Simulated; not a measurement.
The relaxation started from an entry of Materials Project.

The end point of a relaxation of LaSb₂. Space group Cmce (No. 64). Method: r2SCAN (plane waves to 500 eV, PAW, scalar-relativistic).

```cif
data_La4Sb8
_chemical_formula_sum 'La4 Sb8'
_space_group_name_H-M_alt 'P 1'
_space_group_IT_number 1
_cell_length_a 4.45234
_cell_length_b 4.45234
_cell_length_c 18.86763
_cell_angle_alpha 90.000
_cell_angle_beta 90.000
_cell_angle_gamma 88.873
loop_
_space_group_symop_operation_xyz
  'x, y, z'
loop_
_atom_site_label
_atom_site_type_symbol
_atom_site_fract_x
_atom_site_fract_y
_atom_site_fract_z
_atom_site_occupancy
La1 La 0.63411 0.36589 0.88945 1
La2 La 0.36589 0.63411 0.11055 1
La3 La 0.86589 0.13411 0.38945 1
La4 La 0.13411 0.86589 0.61055 1
Sb1 Sb 0.62808 0.37192 0.56152 1
Sb2 Sb 0.37192 0.62808 0.43848 1
Sb3 Sb 0.87192 0.12808 0.06152 1
Sb4 Sb 0.12808 0.87192 0.93848 1
Sb5 Sb 0.61835 0.88165 0.75000 1
Sb6 Sb 0.38165 0.11835 0.25000 1
Sb7 Sb 0.88165 0.61835 0.25000 1
Sb8 Sb 0.11835 0.38165 0.75000 1
```

- Volume per atom: 31.16 Å³
- Band gap: zero (metallic)
- Density of states at the Fermi level: about 0.33 states/eV/atom (0.05 eV Fermi–Dirac broadening, 9×9×2 k-mesh)
- Shortest distances: Sb–Sb 2.82 Å; La–Sb 3.22 Å
- k-mesh: 9×9×2

Band energies at high-symmetry points (eV from the Fermi level; labels of this space group; no spin-orbit coupling), from −5 eV up to 2.2 eV:

```tsv
point	energies
Γ	-3.73 -3.03 -3.03 -2.97 -2.82 -2.79 -2.67 -1.45 -1.00 -0.93 -0.79 -0.65 -0.63 -0.58 -0.50 -0.22 -0.15 -0.09 1.12 1.18 1.70 1.72 2.07 2.08
Y	-4.83 -4.73 -4.70 -4.64 -2.75 -2.73 -2.71 -2.68 -2.32 -2.24 -1.66 -1.64 -1.53 -1.44 -0.85 -0.53 -0.21 -0.21 1.36 1.65
F0	-4.82 -4.74 -4.69 -4.63 -2.75 -2.73 -2.71 -2.68 -2.31 -2.24 -1.65 -1.64 -1.53 -1.44 -0.85 -0.53 -0.21 -0.21 1.36 1.65
Δ0	-4.82 -4.74 -4.69 -4.63 -2.75 -2.73 -2.71 -2.68 -2.31 -2.24 -1.65 -1.64 -1.53 -1.44 -0.85 -0.53 -0.21 -0.21 1.36 1.65
Z	-3.47 -3.47 -3.03 -3.03 -2.82 -2.82 -1.99 -1.99 -0.87 -0.87 -0.72 -0.72 -0.65 -0.65 -0.39 -0.39 -0.08 -0.08 1.13 1.13 1.72 1.72 2.09 2.09
B0	-4.77 -4.77 -4.67 -4.67 -2.74 -2.74 -2.70 -2.70 -2.27 -2.27 -1.65 -1.65 -1.48 -1.48 -0.70 -0.70 -0.21 -0.21 1.47 1.47
G0	-4.77 -4.77 -4.67 -4.67 -2.74 -2.74 -2.70 -2.70 -2.27 -2.27 -1.65 -1.65 -1.48 -1.48 -0.70 -0.70 -0.21 -0.21 1.47 1.47
T	-4.77 -4.77 -4.68 -4.68 -2.74 -2.74 -2.70 -2.70 -2.27 -2.27 -1.65 -1.65 -1.48 -1.48 -0.70 -0.70 -0.21 -0.21 1.47 1.47
```

No spin polarisation in the result.

The run could not lose the symmetry of its start.
